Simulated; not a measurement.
HfCo7:
```
HfCo7
1.0
    5.05479     0.00000     0.00000
    0.00000     5.05479     0.00000
    0.00000     0.00000     3.50234
Hf Co
1 7
Direct
  0.50000   0.50000   0.50000
  0.00000   0.00000   0.50000
  0.23001   0.23001   0.00000
  0.76999   0.76999   0.00000
  0.76999   0.23001   0.00000
  0.23001   0.76999   0.00000
  0.00000   0.50000   0.50000
  0.50000   0.00000   0.50000
```

Relaxed with r²SCAN. Special points in fractions of this cell's reciprocal vectors: Γ (0.000, 0.000, 0.000); X (0.000, 0.500, 0.000); M (0.500, 0.500, 0.000); Z (0.000, 0.000, 0.500); R (0.000, 0.500, 0.500); A (0.500, 0.500, 0.500).

List the band energies nearest the Fermi level at these points for the non-magnetic state, by r²SCAN with spin–orbit coupling (plane waves, PAW).

In eV from the Fermi level; about four levels below and three above (degenerate sets whole), none deeper than 8.9 eV; points with the same levels are listed once.

| k | below | above |
|---|---|---|
| Γ | -0.40 -0.40 -0.19 -0.19 | 0.07 0.07 0.09 0.09 |
| X | -0.38 -0.38 -0.33 -0.33 | 0.04 0.04 0.10 0.10 |
| M | -0.08 -0.08 -0.03 -0.03 | 0.61 0.61 0.67 0.67 |
| Z | -0.14 -0.14 -0.05 -0.05 | 0.13 0.13 0.18 0.18 |
| R | -0.79 -0.79 -0.09 -0.09 | 0.03 0.03 0.14 0.14 |
| A | -0.52 -0.52 -0.50 -0.50 | 0.07 0.07 0.28 0.28 |

Space group P4/mmm. The first step of the workflow began from a Materials Project structure, measured or hypothetical; the Crystallography Open Database copy checked does not list it. Whether it is the stable phase at ambient conditions was not checked. Symmetry was held in the r²SCAN relaxation; whether a distortion lowers the energy is not shown. The run is not spin-polarised. A compound this rich in cobalt is expected to be ferromagnetic, so these are probably not the bands of its ground state: exchange would split the cobalt d levels near the Fermi level.

Potentials: the later of the program's two PAW sets.
